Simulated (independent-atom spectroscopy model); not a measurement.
## EuGe₂Ru₂: neutron scattering length density

Material: EuGe₂Ru₂, density 8.913 g/cm³ (from a DFT-relaxed cell). Computed from tabulated neutron scattering lengths and cross sections; absorption goes as the wavelength, and magnetic scattering is left out. The compound holds a resonant absorber, so the scattering length and the 1/v rule are uncertain.

Wavelength 1.798 Å.

* Scattering length density: 3.84 × 10⁻⁶ Å⁻²
* Absorption coefficient: 48.8 cm⁻¹
* Incoherent coefficient: 0.0393 cm⁻¹
* N × coherent cross section (no crystal structure): 0.385 cm⁻¹
* 1/e length, absorption and incoherent: 0.205 mm
* X-ray scattering length density at Cu Kα (rₑNΣf₁, Henke): 61.8 × 10⁻⁶ Å⁻²
